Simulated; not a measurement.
A run. Input:

Input:
```yaml
crystal:
  lattice:
    - [3.9077871161, 0.0, 0.0]
    - [0.0, 3.9077871161, 0.0]
    - [0.0, 0.0, 3.9077871161]
  atoms:
    - { symbol: Ga, position: [0.0, 0.0, 0.0] }
    - { symbol: Pt, position: [0.0, 0.5, 0.5] }
    - { symbol: Pt, position: [0.5, 0.0, 0.5] }
    - { symbol: Pt, position: [0.5, 0.5, 0.0] }
kpoints:
  mp_grid: { grid: [11, 11, 11] }
hamiltonian:
  xc: r2scan
  pseudopotentials: { kind: paw }
scf:
  occupations: { method: gaussian, width: 0.1 }
relax:
  f_tol: 0.002
  max_steps: 60
  cell: { stress_tol: 0.015 }
output: { eigenvalues: true }
```

Output (shortened):

```
Pseudopotential: Ga, paw, valence charge 13
Pseudopotential: Pt, paw, valence charge 18
Functional definition: r2SCAN
Crystal: 4 atoms, lattice volume = 59.675 Å³
Basis set: ecut = 500 eV, 1503 PW (Γ), exchange–correlation on 120×120×120 points (64 copies of the dense FFT grid, shifted against one another)
Bands: 41, of which v1, the nominal top of the filled ones, is band 34 counted from 1 (33 counted from 0)
Symmetry: 48 space group operations
Space group: Pm-3m (ITA 221), of the structure as read, at distance tolerance 3.9e-5 Å
k-points: 56 of 1331
SCF iter   1: F=—  HF=-41402.445016 eV  |F-HF|=—  |Δ(HF+E_count)|=         —  Δρ=1.20e-2  dr2=5.34e-2  dr2_τ=4.89e-2  ethr=1.77e-3  ⟨swp⟩=6.0  Hψ=8310  notcnv=0  defer=10
preconditioner: auto → Kerker (q_TF=auto, 2.781 Å⁻¹)
SCF iter   2: F=—  HF=-41402.470358 eV  |F-HF|=—  |Δ(HF+E_count)|=   2.53e-2  Δρ=5.41e-3  dr2=8.30e-3  dr2_τ=1.41e-3  ethr=7.97e-5  ⟨swp⟩=2.0  Hψ=4236  notcnv=0  defer=131
SCF iter   3: F=—  HF=-41402.471569 eV  |F-HF|=—  |Δ(HF+E_count)|=   1.21e-3  Δρ=2.39e-3  dr2=1.29e-3  dr2_τ=8.96e-5  ethr=1.24e-5  ⟨swp⟩=2.4  Hψ=3317  notcnv=0  defer=131
SCF iter   4: F=—  HF=-41402.471909 eV  |F-HF|=—  |Δ(HF+E_count)|=   3.41e-4  Δρ=6.66e-4  dr2=1.49e-4  dr2_τ=1.15e-5  ethr=1.92e-6  ⟨swp⟩=2.5  Hψ=3247  notcnv=0  defer=131
SCF iter   5: F=—  HF=-41402.472021 eV  |F-HF|=—  |Δ(HF+E_count)|=   1.11e-4  Δρ=2.38e-4  dr2=2.49e-5  dr2_τ=1.08e-6  ethr=2.22e-7  ⟨swp⟩=2.0  Hψ=3283  notcnv=0  defer=131
SCF iter   6: F=—  HF=-41402.472079 eV  |F-HF|=—  |Δ(HF+E_count)|=   5.79e-5  Δρ=6.73e-5  dr2=2.18e-6  dr2_τ=1.68e-7  ethr=3.72e-8  ⟨swp⟩=2.0  Hψ=3371  notcnv=0  defer=131
SCF iter   7: F=—  HF=-41402.472080 eV  |F-HF|=—  |Δ(HF+E_count)|=   1.51e-6  Δρ=1.86e-5  dr2=2.06e-7  dr2_τ=1.24e-8  ethr=3.26e-9  ⟨swp⟩=2.0  Hψ=3361  notcnv=0  defer=131
SCF iter   8: F=-41402.472080 eV  HF=-41402.472080 eV  |F-HF|=1.20e-8  |Δ(HF+E_count)|=   1.37e-7  Δρ=5.56e-6  dr2=1.57e-8  dr2_τ=7.62e-10  ethr=1.49e-10  ⟨swp⟩=8.1  Hψ=9468  notcnv=0
SCF 1 converged in 8 iterations: F = -41402.472080 eV  dr2 = 1.57e-8
relax step   1: F+E_penalty+E_count = -41402.47208016 eV  Δ(F+E_penalty+E_count) = +0.000e0 eV  max|allowed force component| = 0.0 eV/Å  Δτ_max = 0.0000 Å  P = +0.031 GPa  Ω = 59.675 Å³  (8 SCF iters, dr2 threshold 1.00e-7 eV, accepted)
Crystal: 4 atoms, lattice volume = 59.694 Å³
iter 1 solved again at ethr=3.13e-9 eV; its pass at ethr=3.10e-3 eV (dr2=2.10e-6 eV) is discarded
SCF iter   1: F=—  HF=-41402.472060 eV  |F-HF|=—  |Δ(HF+E_count)|=         —  Δρ=5.02e-5  dr2=2.12e-6  dr2_τ=1.00e-5  ethr=3.13e-9  ⟨swp⟩=2.0  Hψ=9447  notcnv=0
preconditioner: auto → Kerker (q_TF=auto, 2.781 Å⁻¹)
SCF iter   2: F=—  HF=-41402.472071 eV  |F-HF|=—  |Δ(HF+E_count)|=   1.04e-5  Δρ=1.54e-5  dr2=7.40e-8  dr2_τ=1.04e-7  ethr=3.13e-9  ⟨swp⟩=2.0  Hψ=3744  notcnv=0
SCF iter   3: F=—  HF=-41402.472071 eV  |F-HF|=—  |Δ(HF+E_count)|=   3.68e-8  Δρ=9.39e-6  dr2=3.81e-8  dr2_τ=3.49e-9  ethr=1.11e-10  ⟨swp⟩=2.2  Hψ=3019  notcnv=0
SCF iter   4: F=—  HF=-41402.472071 eV  |F-HF|=—  |Δ(HF+E_count)|=   1.28e-8  Δρ=3.05e-6  dr2=8.05e-9  dr2_τ=5.41e-10  ethr=5.69e-11  ⟨swp⟩=2.5  Hψ=4019  notcnv=0
SCF iter   5: F=—  HF=-41402.472071 eV  |F-HF|=—  |Δ(HF+E_count)|=   2.34e-9  Δρ=1.90e-6  dr2=3.50e-9  dr2_τ=1.91e-10  ethr=3.53e-12  ⟨swp⟩=4.0  Hψ=8097  notcnv=0
SCF iter   6: F=-41402.472071 eV  HF=-41402.472071 eV  |F-HF|=1.02e-10  |Δ(HF+E_count)|=  1.46e-11  Δρ=4.13e-7  dr2=9.89e-11  dr2_τ=1.12e-11  ethr=3.53e-12  ⟨swp⟩=4.0  Hψ=7117  notcnv=0
SCF 2 converged in 6 iterations: F = -41402.472071 eV  dr2 = 9.89e-11
relax step   2: F+E_penalty+E_count = -41402.47207067 eV  Δ(F+E_penalty+E_count) = +9.490e-6 eV  max|allowed force component| = 0.0 eV/Å  Δτ_max = 0.0000 Å  P = -0.044 GPa  Ω = 59.694 Å³  energy of the carried Pulay correction = -8.716e-6 eV  (6 SCF iters, …
Crystal: 4 atoms, lattice volume = 59.683 Å³
iter 1 solved again at ethr=1.12e-9 eV; its pass at ethr=3.10e-3 eV (dr2=7.51e-7 eV) is discarded
SCF iter   1: F=—  HF=-41402.472074 eV  |F-HF|=—  |Δ(HF+E_count)|=         —  Δρ=3.00e-5  dr2=7.57e-7  dr2_τ=3.51e-6  ethr=1.12e-9  ⟨swp⟩=2.0  Hψ=9439  notcnv=0
preconditioner: auto → Kerker (q_TF=auto, 2.781 Å⁻¹)
SCF iter   2: F=—  HF=-41402.472077 eV  |F-HF|=—  |Δ(HF+E_count)|=   3.61e-6  Δρ=9.05e-6  dr2=2.65e-8  dr2_τ=3.64e-8  ethr=1.12e-9  ⟨swp⟩=2.0  Hψ=3727  notcnv=0
SCF iter   3: F=—  HF=-41402.472077 eV  |F-HF|=—  |Δ(HF+E_count)|=   8.45e-9  Δρ=5.55e-6  dr2=1.47e-8  dr2_τ=1.20e-9  ethr=3.96e-11  ⟨swp⟩=2.2  Hψ=2935  notcnv=0
SCF iter   4: F=—  HF=-41402.472077 eV  |F-HF|=—  |Δ(HF+E_count)|=   1.74e-9  Δρ=1.86e-6  dr2=2.98e-9  dr2_τ=1.77e-10  ethr=2.20e-11  ⟨swp⟩=2.4  Hψ=3806  notcnv=0
SCF iter   5: F=—  HF=-41402.472077 eV  |F-HF|=—  |Δ(HF+E_count)|=   1.26e-9  Δρ=1.06e-6  dr2=1.27e-9  dr2_τ=5.73e-11  ethr=4.44e-12  ⟨swp⟩=2.0  Hψ=2589  notcnv=0
SCF iter   6: F=—  HF=-41402.472077 eV  |F-HF|=—  |Δ(HF+E_count)|=  2.11e-10  Δρ=1.87e-7  dr2=3.51e-11  dr2_τ=1.31e-12  ethr=1.89e-12  ⟨swp⟩=2.1  Hψ=3024  notcnv=0
SCF iter   7: F=—  HF=-41402.472077 eV  |F-HF|=—  |Δ(HF+E_count)|=  2.18e-11  Δρ=1.46e-7  dr2=1.67e-11  dr2_τ=1.05e-12  ethr=1.00e-12  ⟨swp⟩=1.0  Hψ=2296  notcnv=0
SCF iter   8: F=-41402.472077 eV  HF=-41402.472077 eV  |F-HF|=2.91e-11  |Δ(HF+E_count)|=  1.46e-11  Δρ=6.02e-8  dr2=2.59e-12  dr2_τ=7.87e-14  ethr=1.00e-12  ⟨swp⟩=4.0  Hψ=9051  notcnv=0
SCF 3 converged in 8 iterations: F = -41402.472077 eV  dr2 = 2.59e-12
relax step   3: F+E_penalty+E_count = -41402.47207731 eV  Δ(F+E_penalty+E_count) = +2.846e-6 eV  max|allowed force component| = 0.0 eV/Å  Δτ_max = 0.0000 Å  P =  0.000 GPa  Ω = 59.683 Å³  energy of the carried Pulay correction = -3.582e-6 eV  (8 SCF iters, accepted)
Crystal: 4 atoms, lattice volume = 59.683 Å³
iter 1 solved again at ethr=1.48e-8 eV; its pass at ethr=3.10e-3 eV (dr2=9.92e-6 eV) is discarded
SCF iter   1: F=—  HF=-41402.472081 eV  |F-HF|=—  |Δ(HF+E_count)|=         —  Δρ=3.31e-7  dr2=4.41e-11  dr2_τ=1.91e-11  ethr=1.48e-8  ⟨swp⟩=4.0  Hψ=15206  notcnv=0
preconditioner: auto → Kerker (q_TF=auto, 2.781 Å⁻¹)
SCF iter   2: F=—  HF=-41402.472077 eV  |F-HF|=—  |Δ(HF+E_count)|=   3.53e-6  Δρ=2.40e-7  dr2=3.31e-11  dr2_τ=2.68e-11  ethr=1.00e-12  ⟨swp⟩=3.0  Hψ=5828  notcnv=0
SCF iter   3: F=—  HF=-41402.472077 eV  |F-HF|=—  |Δ(HF+E_count)|=  2.91e-11  Δρ=1.46e-7  dr2=1.15e-11  dr2_τ=3.94e-12  ethr=1.00e-12  ⟨swp⟩=1.0  Hψ=2296  notcnv=0
SCF iter   4: F=-41402.472077 eV  HF=-41402.472077 eV  |F-HF|=1.46e-11  |Δ(HF+E_count)|=  1.46e-11  Δρ=5.58e-8  dr2=1.47e-12  dr2_τ=3.70e-13  ethr=1.00e-12  ⟨swp⟩=3.9  Hψ=9265  notcnv=0
SCF 4 converged in 4 iterations: F = -41402.472077 eV  dr2 = 1.47e-12
relax step   4: F+E_penalty+E_count = -41402.47207731 eV  Δ(F+E_penalty+E_count) = +0.000e0 eV  max|allowed force component| = 0.0 eV/Å  Δτ_max = 0.0000 Å  P =  0.000 GPa  Ω = 59.683 Å³  stress off target by 4.07e-5 GPa  SCF on the basis re-selected at this …
basis re-selected at this cell: Δ(F+E_penalty+E_count) = +0.000e0 eV, ΔP = +0.000 GPa vs the last step
the relaxation is at rest under the 48 symmetry operations that the run kept from its start: a minimum is not shown …
SCF converged after 4 iterations
Stability not checked: this state was not tested for a lower state beside it, because too few of the mixer's solves of this state at the end of the SCF gave a …
Free energy (F): -41402.472077 eV
Harris-Foulkes:  -41402.472077 eV  (|F-HF|=1.46e-11)
Internal energy: -41402.455764 eV  (E = F + TS)
E sigma→0 (E₀):  -41402.463921 eV
Entropy (-TS):   -0.016313 eV (-4.078 meV/atom)
Fermi energy:    20.653171 eV
--- Per-component energies (eV) ---
  E_band       = -472.222915
  E_kinetic    = 2031.650157
  E_local      = -6089.038866  (includes V_loc(G=0)·N_el)
  E_nonlocal   = 1033.712890
  E_hartree    = 2440.643499
  E_xc         = -814.303838
  E_vxc        = -1075.144330  (∫ρ·V_xc dr)
  E_paw        = -30446.321454  (= ΣΔE_a)
  E_vpaw       = -1323.023265  (= ΣTr[D̂ρ^β])
  E_aug_tail   = 0.000400  (compensation charges beyond the density's cutoff)
  E_vtau       = 68.333193  (kinetic-family band-sum trace: ∫τ·v_τ [+ j·A + Jᵃ·Aᵃ] dr)
  E_ewald      = -9557.450999
  E_core_change = -1.347553  (= ΣΔE_core)
  E_smearing   = -0.016313  (= −TS)
  E_closure    = 0.000000  (closes the sum)
  Σ components = -41402.472077   (vs F -41402.472077, Δ=0.00e0)
  [band-id]    e_kinetic+e_local+e_nonlocal+2·e_hartree+e_vxc+e_vpaw+e_augmentation_tail+e_vtau = -472.222824   (vs E_band -472.222915, Δ=9.18e-5)
--- Forces (eV/Å), atoms counted from 1 ---
  atom   1  Ga     0.00000000     0.00000000     0.00000000
  atom   2  Pt     0.00000000     0.00000000     0.00000000
  atom   3  Pt     0.00000000     0.00000000     0.00000000
  atom   4  Pt     0.00000000     0.00000000     0.00000000
  max |Σ_I F_I| component: 0.0 eV/Å
--- Stress (GPa, compression-positive) ---
       -0.000041       0.000000       0.000000
        0.000000      -0.000041       0.000000
        0.000000       0.000000      -0.000041
  P = ⅓ Tr σ =  0.0000 GPa ( 0.000 kbar)
--- Band table (eV; the first three rows and the last of 56) ---
  k-point 0: bands = ["-79.7972", "-79.7571", "-79.7571", "-33.6019", "-33.6019", "-33.6019", "-33.3587", "-33.3587", "-33.3587", "-33.2431", "-33.2431", "-33.2431", "5.3044", "5.3044", "5.3216", "5.3216", "5.3216", "9.3086", "13.1080", "14.7419", "14.7419", …
  k-point 1: bands = ["-79.7965", "-79.7578", "-79.7571", "-33.5978", "-33.5978", "-33.5951", "-33.3599", "-33.3599", "-33.3590", "-33.2509", "-33.2462", "-33.2462", "5.3067", "5.3089", "5.3222", "5.3239", "5.3239", "9.4148", "13.1803", "14.7676", "14.7886", …
  k-point 2: bands = ["-79.7944", "-79.7599", "-79.7571", "-33.5864", "-33.5864", "-33.5751", "-33.3635", "-33.3635", "-33.3598", "-33.2732", "-33.2543", "-33.2543", "5.3129", "5.3208", "5.3238", "5.3300", "5.3300", "9.7295", "13.3793", "14.7454", "14.8399", …
  k-point 55: bands = ["-79.7709", "-79.7701", "-79.7701", "-33.7324", "-33.5397", "-33.5390", "-33.5390", "-33.2868", "-33.2868", "-33.2380", "-33.2380", "-33.2374", "5.3020", "5.3020", "5.3022", "5.3807", "5.3807", "11.8992", "14.0225", "14.1381", …
--- Relaxed structure (3 steps of the walk, 2 accepted, 1 SCFs on fresh bases) ---
  F+E_penalty+E_count = -41402.47207731 eV   max|allowed force component| = 0.0 eV/Å   (the final SCF, on the basis selected at the relaxed cell)
  cell:  # Å, volume = 59.6827 Å³
    - [3.907953880703167, 0.0, 0.0]
    - [0.0, 3.907953880703167, 0.0]
    - [0.0, 0.0, 3.907953880703167]
  atoms:
    - { symbol: Ga, position: [-6.910353188126039e-47, -1.3073641166724934e-47, -5.602989071453546e-48] }
    - { symbol: Pt, position: [-3.175027140490343e-47, 0.5, 0.5] }
    - { symbol: Pt, position: [0.5, -4.295624954781051e-47, 0.5] }
    - { symbol: Pt, position: [0.5, 0.5, 3.9220923500174816e-47] }
```

Cost: around 50 core-seconds (rough) on shared cores.

The first step of the workflow began from a Materials Project structure, measured or hypothetical; the Crystallography Open Database copy checked does not list it. COD files the formula under space group No. 127. Its standing as an ambient phase is unchecked. Symmetry was held in the r²SCAN relaxation; its stability against distortions is not shown here. The run is not spin-polarised. Scalar-relativistic: spin–orbit coupling is off unless named, which matters more the heavier the elements.

Potentials: the later of the program's two PAW sets.

The program is a plane-wave DFT code.
